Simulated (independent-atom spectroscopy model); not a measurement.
## Electron backscattering and penetration of Ho₅Ge₃

Material: Ho₅Ge₃, density 8.877 g/cm³ (from a DFT-relaxed cell). Monte Carlo simulation with 6000 electron tracks, free-atom Dirac elastic cross sections and the Joy-Luo stopping power; no straggling, secondaries or channelling.

Input settings:

```yaml
task: "sem"
elements: ["Ho", "Ge"]
counts: [5, 3]
density: 8.877   # g/cm^3
beam_energy: [2, 5, 20]   # keV
tilt: 0   # deg
```

Beam tilt 0° from the normal.

| beam (keV) | backscatter coefficient | mean exit energy / beam energy | depth holding 99 % of tracks (nm) | median deposition depth (nm) | radius holding 90 % of exits (nm) |
| --- | --- | --- | --- | --- | --- |
| 2 | 0.41 | 0.72 | 40 | 11 | 18 |
| 5 | 0.41 | 0.74 | 140 | 39 | 64 |
| 20 | 0.44 | 0.75 | 1100 | 320 | 590 |

Run: 0.82 s of CPU time on 1 thread of Intel(R) Xeon(R) Processor @ 2.60GHz (shared host), peak memory 0.87 GiB.
